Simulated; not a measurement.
Given:

CsVI3:
```cif
data_Cs2I6V2
_chemical_formula_sum 'Cs2 V2 I6'
_space_group_name_H-M_alt 'P 1'
_space_group_IT_number 1
_cell_length_a 8.24052
_cell_length_b 8.24052
_cell_length_c 6.81530
_cell_angle_alpha 90.000
_cell_angle_beta 90.000
_cell_angle_gamma 120.000
loop_
_space_group_symop_operation_xyz
  'x, y, z'
loop_
_atom_site_label
_atom_site_type_symbol
_atom_site_fract_x
_atom_site_fract_y
_atom_site_fract_z
_atom_site_occupancy
Cs1 Cs 0.66667 0.33333 0.75000 1
Cs2 Cs 0.33333 0.66667 0.25000 1
V1 V 0.00000 0.00000 0.50000 1
V2 V 0.00000 0.00000 0.00000 1
I1 I 0.67824 0.83912 0.75000 1
I2 I 0.32176 0.16088 0.25000 1
I3 I 0.83912 0.67824 0.25000 1
I4 I 0.16088 0.32176 0.75000 1
I5 I 0.16088 0.83912 0.75000 1
I6 I 0.83912 0.16088 0.25000 1
```
The run is spin-polarised; directions of the spins, atom by atom: 0 0 ↑ ↓ 0 0 0 0 0 0.

This is the r²SCAN-relaxed structure.

### Question
All from DFT-r²SCAN with PAW potentials, unless another level is named. Estimate the formation energy from the elements (no fitted shifts).

### Answer
-1.27 eV/atom.

### Question
Predict the smallest direct gap on the standard path.

### Answer
2.20 eV.

### Question
Predict the hole effective mass.

### Answer
1.5, 7.7, 7.7 mₑ (principal values).

### Question
Predict the valence-band maximum.

### Answer
at H.

Space group P6_3/mmc. The workflow started from a Materials Project entry (that database holds measured and hypothetical structures alike); the Crystallography Open Database files this formula in space group No. 194, but the cells were not matched. Whether it is the stable phase at ambient conditions was not checked. The cell was relaxed with r²SCAN under the symmetry of its start, as lowered by the spin order; its stability against distortions is not shown here. The final state is antiferromagnetic, chosen from 4 collinear starts compared on coarse meshes (ties went to the first, and starts can fall back to one state), not a proven ground state. Other orbital occupations within this spin state were not tried. No Hubbard U is applied. The references are the lowest solids computed at this level, not always the standard phases. Scalar-relativistic: spin–orbit coupling is off unless named, which matters more the heavier the elements.

Potentials: the later of the program's two PAW sets.
